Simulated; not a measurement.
Values for one crystal, relaxed and computed with PBEsol in a plane-wave PAW code; other levels are named.

```yaml
volume_per_atom: 26.80 Å³
band_gap: 0.38 eV (indirect)
Poisson's ratio: 0.36
mechanical_stability: stable (all eigenvalues of C positive)
Bulk modulus (Birch–Murnaghan fit): 47.0 GPa
Hole effective mass with spin–orbit coupling: 0.24, 0.24, 0.92 mₑ (principal values)
Electronic dielectric constant ε∞ (DFPT): 8.28
```

Q: Which of these materials gives this?
A. CaSe, rock salt
B. AgI, rock salt
C. Mg4Te3S, Pmm2 (Pearson symbol oP8)
D. CaO, rock salt

A: B, AgI, rock salt

Space group Fm-3m (rock salt). This is a known high-pressure phase of the composition, computed here at zero pressure and temperature. The cell was relaxed with PBEsol under the symmetry of its start; whether a distortion lowers the energy is not shown. No spin polarisation was allowed. Scalar-relativistic: spin–orbit coupling is off unless named, which matters more the heavier the elements.

Potentials: the later of the program's two PAW sets.
